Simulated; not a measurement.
Ca$_{3}$PN (anti-perovskite, Pm-3m) under volume change, the unnamed program at the r²SCAN level (PAW), scaled uniformly.

```json
[
 {"V (Å³/atom)": "18.887", "E − E(relaxed) (meV/atom)": "42.1", "P (GPa)": "7.83", "gap on the k-mesh (eV)": "0.95"},
 {"V (Å³/atom)": "19.510", "E − E(relaxed) (meV/atom)": "17.7", "P (GPa)": "4.81", "gap on the k-mesh (eV)": "1.03"},
 {"V (Å³/atom)": "20.133", "E − E(relaxed) (meV/atom)": "4.2", "P (GPa)": "2.22", "gap on the k-mesh (eV)": "1.09"},
 {"V (Å³/atom)": "20.755", "E − E(relaxed) (meV/atom)": "0.0", "P (GPa)": "-0.01", "gap on the k-mesh (eV)": "1.14"},
 {"V (Å³/atom)": "21.378", "E − E(relaxed) (meV/atom)": "3.8", "P (GPa)": "-1.91", "gap on the k-mesh (eV)": "1.19"},
 {"V (Å³/atom)": "22.000", "E − E(relaxed) (meV/atom)": "14.5", "P (GPa)": "-3.55", "gap on the k-mesh (eV)": "1.23"},
 {"V (Å³/atom)": "22.623", "E − E(relaxed) (meV/atom)": "31.1", "P (GPa)": "-4.96", "gap on the k-mesh (eV)": "1.27"}
]
```

### Question
What does a third-order Birch–Murnaghan fit give for V₀, B₀ and B′?

### Answer
V₀ = 20.75 Å³/atom, B₀ = 68.6 GPa, B′ = 4.1.

### Question
How does the gap respond to pressure near equilibrium?

### Answer
dE_g/d ln V ≈ 1.7 eV, so dE_g/dP = −(dE_g/d ln V)/B₀ ≈ -25 meV/GPa (for the gap sampled on this mesh).

The first step of the workflow began from a Materials Project structure, measured or hypothetical; the Crystallography Open Database files this formula in space group No. 221, but the cells were not matched. Its standing as an ambient phase is unchecked. The r²SCAN relaxation kept the symmetry of its start; its stability against distortions is not shown here.

Potentials: the later of the program's two PAW sets.
